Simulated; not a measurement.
Consider the following.

Hf2SiB2:
```
CELL_PARAMETERS angstrom
      3.12884     0.00000     0.00000
     -1.56442     2.70966     0.00000
      0.00000     0.00000     7.62725
ATOMIC_POSITIONS crystal
  Hf 0.33333 0.66667 0.72096
  Hf 0.33333 0.66667 0.27904
  Si 0.00000 0.00000 0.00000
  B  0.00000 0.00000 0.50000
  B  0.66667 0.33333 0.50000
```

This is the PBEsol-relaxed structure.

Q: All from DFT-PBEsol with PAW potentials, unless another level is named. Give the electronic character.

A: metallic (no gap).

Q: Give the formation energy from the elements (no fitted shifts).

A: -872 meV/atom.

Q: What about the density of states at the Fermi level?

A: 0.21 states/eV per atom (mean over ±0.08 eV).

Q: Give the gap with spin–orbit coupling.

A: none (metallic).

Space group P-6m2. The start of the workflow was typed in or built on a structure type; neither database checked (COD, Materials Project) lists it. Whether it is the stable phase at ambient conditions was not checked. Symmetry was held in the PBEsol relaxation; whether a distortion lowers the energy is not shown. No spin polarisation was allowed. The references are the lowest solids computed at this level, not always the standard phases. Scalar-relativistic: spin–orbit coupling is off unless named, which matters more the heavier the elements.

Potentials: the earlier of the program's two PAW sets. The files were generated under PBE; for other functionals the program regenerates the frozen cores, and for LDA and PBEsol the local potential too.
